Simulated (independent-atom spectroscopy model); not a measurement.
**X-ray reflectivity of W / Si / Co / GaAs**

Simulated: specular X-ray reflectivity by Parratt recursion with Névot-Croce roughness and Henke factors; no beam divergence or background; θ is the grazing angle of incidence, not 2θ. Photon energy 10000 eV; layers from the top.

```
layer  density (g/cm³)  thickness (nm)  roughness of its top (nm)
    W            18.69            14.1                       0.91
   Si             2.12            47.2                       0.23
   Co             8.17            23.6                        0.5
 GaAs             5.32       substrate                       0.32
```

```csv
θ (°),log₁₀ R
0.06,-0.01
0.07,-0.01
0.08,-0.01
0.09,-0.01
0.1,-0.02
0.11,-0.02
0.12,-0.02
0.13,-0.02
0.14,-0.02
0.15,-0.02
0.16,-0.03
0.17,-0.03
0.18,-0.03
0.19,-0.03
0.2,-0.03
0.21,-0.04
0.22,-0.04
0.23,-0.04
0.24,-0.04
0.25,-0.05
0.26,-0.05
0.27,-0.05
0.28,-0.05
0.29,-0.06
0.3,-0.06
0.31,-0.07
0.32,-0.07
0.33,-0.08
0.34,-0.09
0.35,-0.10
0.36,-0.11
0.37,-0.12
0.38,-0.13
0.39,-0.14
0.4,-0.17
0.41,-0.22
0.42,-0.26
0.43,-0.31
0.44,-0.39
0.45,-0.53
0.46,-0.77
0.47,-1.22
0.48,-1.40
0.49,-1.50
0.5,-2.21
0.51,-1.53
0.52,-1.12
0.53,-1.06
0.54,-1.13
0.55,-1.17
```

The reflectivity stays below one half from 0.43° on. Away from its ends the grid shows 1 minimum deeper than 0.02 in log₁₀ R, and log₁₀ R is -1.2 at 0.55°.
